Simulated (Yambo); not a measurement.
Yambo run on K2Se (anti-fluorite, space group Fm-3m, No. 225). The wavefunctions come from this Quantum ESPRESSO step (PBE, PseudoDojo stringent norm-conserving files, scalar-relativistic):

```
&CONTROL
  calculation = 'nscf'
  pseudo_dir = './pseudo'
  outdir = './out'
/
&SYSTEM
  ibrav = 0
  nat = 3
  ntyp = 2
  ecutwfc = 104.0
  ecutrho = 416.0
  occupations = 'fixed'
  force_symmorphic = .true.
  nbnd = 312
/
&ELECTRONS
  conv_thr = 3.0000000000000004e-09
  diago_full_acc = .true.
  diago_thr_init = 1e-08
/
ATOMIC_SPECIES
K 39.0983 K.upf
Se 78.9710 Se.upf
CELL_PARAMETERS angstrom
  0.000000000000   3.804287819000   3.804287819000
  3.804287819000   0.000000000000   3.804287819000
  3.804287819000   3.804287819000   0.000000000000
ATOMIC_POSITIONS crystal
K   0.250000000000   0.250000000000   0.250000000000
K   0.750000000000   0.750000000000   0.750000000000
Se   0.000000000000   0.000000000000   0.000000000000
K_POINTS automatic
2 2 2 0 0 0
```

Yambo input:

```
rim_cut
gw0
dyson
el_el_corr
HF_and_locXC
ppa
em1d
RandQpts= 1000000
RandGvec= 1 Ry
EXXRLvcs= 104 Ry
VXCRLvcs= 416 Ry
Chimod= "HARTREE"
% BndsRnXp
 10 | 309 |
%
NGsBlkXp= 12 Ry
% LongDrXp
 1.0 | 1.0 | 1.0 |
%
PPAPntXp= 27.2114 eV
% GbndRnge
 1 | 309 |
%
GTermKind= "BG"
DysSolver= "n"
ExtendOut
% QPkrange
 1 | 1 | 21 | 22 |
 2 | 2 | 21 | 22 |
 3 | 3 | 21 | 22 |
%
```

k points by index: 1 = Γ, 2 = L, 3 = X.

Table of the .qp output:

```
#    K-point    Band    Eo [eV]    E [eV]    E-Eo [eV]    Vxc [eV]    Vnlxc [eV]    Sc|Eo [eV]    Sc|E [eV]    dSc/dw|Eo [eV]    Re(Z)    Im(Z)
#
    1    21    -0.156720    -1.468156    -1.311436    -12.24129    -15.22251    1.344659    1.669787    -6.745495    0.801348    -0.001577
    1    22    2.220451    2.395650    0.175199    -6.560009    -3.267016    -3.085163    -3.117794    -5.064243    0.843092    -0.001372
    2    21    -0.043257    -1.360670    -1.317413    -12.52673    -15.52704    1.355035    1.682892    -6.771267    0.800740    -0.001579
    2    22    4.626517    5.037816    0.411298    -7.455953    -3.593131    -3.370901    -3.451524    -5.332125    0.836152    -0.001392
    3    21    0.000000    -1.337142    -1.337142    -12.61047    -15.63566    1.355332    1.688048    -6.770216    0.800765    -0.001578
    3    22    3.393517    3.532053    0.138537    -5.748803    -2.506039    -3.078862    -3.104227    -4.977159    0.845373    -0.001377
```
(The two width columns are left out.) Convergence of these settings isn't established.

Spin-orbit coupling is not included.

Geometry relaxed with PBEsol.
